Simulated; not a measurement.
Data:

Cs2KMnF6:
```
Cs2KMnF6
1.0
   -3.14359     3.14359     4.66659
    3.14359    -3.14359     4.66659
    3.14359     3.14359    -4.66659
K Cs Mn F
1 2 1 6
Direct
  0.50000   0.50000   0.00000
  0.75000   0.25000   0.50000
  0.25000   0.75000   0.50000
  0.00000   0.00000   0.00000
  0.77431   0.77431   0.00000
  0.22569   0.22569   0.00000
  0.78971   0.78971   0.57943
  0.21029   0.21029   0.42057
  0.78971   0.21029   0.00000
  0.21029   0.78971   0.00000
```
The run started spin-polarised and ended ferromagnetic.

This is the r²SCAN-relaxed structure.

Question: All from the unnamed program at the r²SCAN level (PAW), unless another level is named. Give the hole effective mass.

Answer: 2.0, 11, 21 mₑ (principal values).

Question: And the weight of the valence-edge state by species (Voronoi cells)?

Answer: Mn 62 %, F 37 %.

Question: Next, the weight of the conduction-edge state by species (Voronoi cells)?

Answer: Mn 67 %, F 30 %.

Question: And the valence-band maximum?

Answer: at N.

Space group I4/mmm. The first step of the workflow began from a Materials Project structure, measured or hypothetical; the Crystallography Open Database copy checked does not list it. COD files the formula under space group No. 225, so this cell is another polymorph or a model. Whether it is the stable phase at ambient conditions was not checked. The cell was relaxed with r²SCAN under the symmetry of its start; whether a distortion lowers the energy is not shown. The final state is ferromagnetic, the only order run, not a proven ground state. The cell computed holds one magnetic atom, so no antiferromagnetic order was within reach. Other orbital occupations within this spin state were not tried. No Hubbard U is applied. Spin–orbit coupling is left out wherever it is not named.

Potentials: the later of the program's two PAW sets.

Edges and masses are those of Kohn–Sham bands, whose gap is no quasiparticle gap.
